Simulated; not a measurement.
Input and command of a plane-wave DFT calculation:

```yaml
crystal:
  lattice:
    - [-5.0977042885, 5.0977042885, 0.0]
    - [0.0, 5.0977042885, -5.0977042885]
    - [-5.0977042885, 0.0, -5.0977042885]
  atoms:
    - { symbol: Sr, position: [0.5, 0.5, 1.0] }
    - { symbol: Sr, position: [0.0, 0.0, 0.5] }
    - { symbol: Sr, position: [0.5, 0.0, 0.0] }
    - { symbol: Sr, position: [0.0, 0.5, 0.5] }
    - { symbol: Sr, position: [0.0, 0.5, 1.0] }
    - { symbol: Sr, position: [0.5, 0.0, 0.5] }
    - { symbol: Cd, position: [0.5, 0.5, 0.5] }
    - { symbol: Cd, position: [0.0, 0.0, 0.0] }
    - { symbol: O, position: [0.5, 0.75, 1.0] }
    - { symbol: O, position: [0.25, 0.25, 0.25] }
    - { symbol: O, position: [0.75, 0.25, 0.75] }
    - { symbol: O, position: [0.75, 0.75, 0.25] }
    - { symbol: O, position: [0.25, 0.25, 0.75] }
    - { symbol: O, position: [0.75, 0.25, 0.25] }
    - { symbol: O, position: [0.25, 0.75, 0.75] }
total_charge: 2
basis:
  ecutwfc: 420
kpoints:
  mp_grid: { grid: [4, 4, 4] }
hamiltonian:
  xc: pbe
scf:
  occupations: { method: gaussian, width: 0.05 }
output:
  forces: true
  stress: true
  eigenvalues: true
  write_density: true
  write_potential: true
  elf: true
  volumetric_format: npy
relax:
  adjacent_minimum: "off"
  f_tol: 0.02
  max_steps: 60
  escape_saddle: false
```

```bash
dft run input.yaml --threads 4 --pin off --max-ram 9216MiB --backend cpu --events-out ev --progress --plain --runs-dir out
```

Processor: Intel(R) Xeon(R) Platinum 8488C (Sapphire Rapids), 4 threads, on a host shared with other jobs.

Problem. How long does it run, and how much memory does it take?

Solution. About 100 s on 4 threads of Intel(R) Xeon(R) Platinum 8488C (Sapphire Rapids), on a shared host, peak memory 1.1 GiB. It solves 85 bands at 18 k points (the mesh reduced by the symmetry that the task leaves, which can be less than the crystal's) with about 5065 plane waves, in 96 SCF iterations over 13 ionic steps.
